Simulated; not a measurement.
The relaxed structure here is a generated cell of WC: the first start was made by placing the elements on the sites of a structure type, and the end was not matched to a known phase here, so it may be hypothetical. Known forms of WC include space group No. 187.

The end point of a relaxation of WC. Method: PBE (plane waves to 420 eV, PAW, scalar-relativistic).

```xyz
12
Lattice="3.5298 0.0000 0.0000 -1.7649 3.0569 0.0000 0.0000 0.0000 13.6553" Properties=species:S:1:pos:R:3 pbc="T T T"
W      0.0000     2.0379    10.2415
W      1.7649     1.0190     3.4138
W      0.0000     2.0379     1.2729
W      1.7649     1.0190     8.1005
W      1.7649     1.0190    12.3824
W      0.0000     2.0379     5.5548
C      0.0000     2.0379     3.4138
C      1.7649     1.0190    10.2415
C      0.0000     0.0000     1.3362
C      0.0000     0.0000     8.1638
C      0.0000     0.0000    12.3191
C      0.0000     0.0000     5.4914
```

**Question.** Find the space group and the Wyckoff positions (tolerance 0.01 Å).

**Answer.** Space group P6₃/mmc (No. 194); a = 3.5298 Å, b = 3.5298 Å, c = 13.6553 Å, α = 90.00°, β = 90.00°, γ = 120.00°

```csv
atom,site,symmetry,x,y,z
W,2d,-6m2,0.6667,0.3333,0.2500
W,4f,3m.,0.3333,0.6667,0.0932
C,2c,-6m2,0.3333,0.6667,0.2500
C,4e,3m.,0.0000,0.0000,0.0979
```

**Question.** Give the shortest distances between elements (the closest pairs, up to four, under 3.6 Å).

**Answer.** C–W 2.04 Å; C–C 2.67 Å; W–W 2.96 Å.

Volume per atom: 12.28 Å³
Density: 13.24 g/cm³
Band gap: no gap (metallic)
Density of states at the Fermi level: about 0.24 states/eV/atom (0.05 eV Fermi–Dirac broadening, 12×12×3 k-mesh)

No spin polarisation in the result.

The run could not lose the symmetry of its start: the end is stationary, and may be a saddle point rather than a minimum.
